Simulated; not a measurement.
## Calculated with an electronic-structure code: MgAsI$_{6}$, settings compared

Input:

```yaml
crystal:
  lattice:
    - [3.627432, 6.282887, 0.0]
    - [-3.627432, 6.282887, 0.0]
    - [0.0, -4.188591, 6.545883]
  atoms:
    - { symbol: I, position: [0.244, 0.624, 0.775] }
    - { symbol: I, position: [0.907, 0.244, 0.775] }
    - { symbol: I, position: [0.624, 0.907, 0.775] }
    - { symbol: I, position: [0.756, 0.376, 0.225] }
    - { symbol: I, position: [0.093, 0.756, 0.225] }
    - { symbol: I, position: [0.376, 0.093, 0.225] }
    - { symbol: Mg, position: [0.5, 0.5, 0.5] }
    - { symbol: As, position: [0.0, 0.0, 0.0] }
  symmetry: { tolerance: 0.0003 }
kpoints:
  mp_grid: { grid: [3, 3, 3], shift: [0, 0, 0] }
magnetization:
  spin_polarized: false
scf:
  occupations: { method: fermi_dirac }
hamiltonian:
  pseudopotentials: { kind: paw }
  xc: r2scan
basis:
  ecutwfc: 500
output:
  forces: true
  stress: true
  eigenvalues: true
  write_density: true
  write_potential: true
  elf: true
  volumetric_format: npy
```

Launch command:

```bash
dft run input.yaml --threads 1 --pin off --max-ram 2560MiB --backend cpu --events-out ev --progress --plain --runs-dir out
```

Origin of the cell: a known structure type with other elements, at an estimated volume, so it need not be a known compound.

The smearing width isn't typed, so it takes its default of 0.1 eV.

Output of this run (shortened):

```
Warning: crystal.lattice misses the space group found at crystal.symmetry.tolerance 3.0e-4 in a digit that the deck types, which is why this is a warning: making the lattice exact moves one o […]
Pseudopotentials: kind: paw
Pseudopotential: I, paw, valence charge 17, recommended cutoff 500 eV (meta_gga), I.paw
Pseudopotential: Mg, paw, valence charge 10, recommended cutoff 500 eV (meta_gga), Mg.paw
Pseudopotential: As, paw, valence charge 15, recommended cutoff 500 eV (meta_gga), As.paw
Functional definition: r2SCAN
  exchange = r2scan_x(k0 = k0, k1 = k1, a1 = a1)
  correlation = r2scan_c
Crystal: 8 atoms, lattice volume = 298.371 Å³
Basis set: ecut = 500 eV, 7553 PW (Γ), exchange–correlation on 216×216×240 points (64 copies of the dense FFT grid, shifted against one another)
Bands: 77, of which v1, the nominal top of the filled ones, is band 64 counted from 1 (63 counted from 0)
[… 12 lines left out …]
Initial density: superposition of atomic densities (neutral atoms: chi_scale 0, normalization atom), corrected by the library's trained network
Functional: x = r2scan, c = r2scan; τ floored in thin density (d = 2e-4 eV/Å³)
SCF iter   1: F=—  HF=-51961.541475 eV  Δρ=3.96e-3  dr2=5.79e-2  dr2_τ=8.36e-3  defer=13
SCF iter   2: F=—  HF=-51961.580162 eV  Δρ=1.81e-3  dr2=8.63e-3  dr2_τ=2.02e-4  defer=40
SCF iter   3: F=—  HF=-51961.576215 eV  Δρ=6.67e-4  dr2=1.01e-3  dr2_τ=2.48e-5  defer=40
SCF iter   4: F=—  HF=-51961.576126 eV  Δρ=2.86e-4  dr2=3.19e-4  dr2_τ=3.12e-6  defer=40
SCF iter   5: F=—  HF=-51961.576041 eV  Δρ=1.14e-4  dr2=5.63e-5  dr2_τ=2.77e-7  defer=40
SCF iter   6: F=—  HF=-51961.576029 eV  Δρ=3.25e-5  dr2=3.34e-6  dr2_τ=3.81e-8  defer=40
SCF iter   7: F=-51961.576028 eV  HF=-51961.576028 eV  Δρ=5.77e-6  dr2=9.36e-8  dr2_τ=5.09e-9
SCF 1 converged in 7 iterations: F = -51961.576028 eV  dr2 = 9.36e-8
SCF converged after 7 iterations
Free energy (F): -51961.576028 eV
Harris-Foulkes:  -51961.576028 eV  (|F-HF|=2.91e-8)
Internal energy: -51961.357653 eV  (E = F + TS)
E sigma→0 (E₀):  -51961.466841 eV
Entropy (-TS):   -0.218375 eV (-27.297 meV/atom)
Fermi energy:    4.813540 eV
--- Per-component energies (eV) ---
  E_band       = -3120.440115
  E_kinetic    = 1310.989716
  E_local      = -16829.514649  (includes V_loc(G=0)·N_el)
  E_nonlocal   = -1119.111031
  E_hartree    = 8403.376766
  E_xc         = -825.632343
  E_vxc        = -960.545610  (∫ρ·V_xc dr)
  E_paw        = -31174.230402  (= ΣΔE_a)
  E_vpaw       = -2385.160238  (= ΣTr[D̂ρ^β])
  E_aug_tail   = -0.000177  (compensation charges beyond the density's cutoff)
  E_vtau       = 56.161793  (kinetic-family band-sum trace: ∫τ·v_τ [+ j·A + Jᵃ·Aᵃ] dr)
  E_ewald      = -11726.190236
  E_core_change = -1.045298  (= ΣΔE_core)
  E_smearing   = -0.218375  (= −TS)
  Σ components = -51961.576028   (vs F -51961.576028, Δ=0.00e0)
--- Forces (eV/Å), atoms counted from 1 ---
  atom   1  I      0.977005     0.042318    -0.985928
[… 2 lines left out …]
  atom   4  I     -0.977005    -0.042318     0.985928
  atom   5  I      0.525151    -0.824952     0.985928
  atom   6  I      0.451854     0.867270     0.985928
  atom   7  Mg     0.000000     0.000000     0.000000
  atom   8  As     0.000000     0.000000     0.000000
  max |Σ_I F_I| component: 2.22e-16 eV/Å
--- Stress (GPa, compression-positive) ---
        2.557991      -0.000002       0.000000
        0.000002       2.557991      -0.000000
       -0.000000      -0.000000       2.265289
  P = ⅓ Tr σ = 2.4604 GPa (24.604 kbar)
```

The same input was run again with these changes:

1. `hamiltonian.xc` r2scan → pbe; `scf.algorithm` default → direct_min
2. `kpoints.mp_grid.shift` [0, 0, 0] → [0.5, 0.5, 0.5]
3. `scf.mixing.preconditioner` default → kerker
4. `magnetization` { spin_polarized: false } → default; `crystal.atoms[0].spin` default → 2.0; `scf.max_iter` default → 80; typed moments: I1 2

```
 run            end  SCF iterations  P (GPa)  max force component (eV/Å)  moment (μB)  ΔE(σ→0) (meV/atom)
base      converged               7     2.46                       0.986            –                   0
   1      converged               6     3.07                       1.027            –                   –
   2      converged               7     2.47                       0.986            –               -0.56
   3      converged               9     2.46                       0.986            –                0.00
   4  input refused               0        –                           –            –                   –
```

Energies are compared only where functional, datasets, charge and starting cell are the same.

Caveats of the base run: no moments, though an odd count or open d shells may carry them; no spin-orbit coupling, though heavy elements are present; the k mesh is coarse if the cell is a metal.

Run 2: the k mesh keeps only part of the crystal's symmetry.

The base run ran for 21 s on 1 thread of Intel(R) Xeon(R) Platinum 8488C (Sapphire Rapids), on a shared host, peak memory 1.4 GiB, from the program's own first density.
